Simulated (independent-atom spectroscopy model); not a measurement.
**Angle-resolved photoemission from 0.96 nm VO₂ on GaN**

Model calculation of the angle-resolved photoelectron peak ratio of a uniform film on a substrate, with effective attenuation lengths from TPP-2M inelastic mean free paths (nominal band gaps) corrected for elastic scattering by the single-scattering albedo, Dirac-Hartree-Slater cross sections, magic-angle geometry in the dipole approximation. Angles are from the surface normal. Film VO₂ (4.25 g/cm³) on GaN (6.15 g/cm³), photon energy 5414.7 eV, peaks V 2s (film) and Ga 2s (substrate).

Attenuation lengths: 6.96 nm for the film peak in the film, 6.10 nm for the substrate peak in the film and 5.36 nm in the substrate.

The ratio is R = R∞·[1 − exp(−d/(L_f cos θ))]/exp(−d/(L_s cos θ)), with L_f and L_s the first two lengths and R∞ = 0.3769 the ratio of the bulk signals, which holds the third.

```csv
emission angle (°),film/substrate ratio
0,0.0568
10,0.0578
20,0.0608
30,0.0665
40,0.0762
45,0.0834
50,0.0929
55,0.106
```
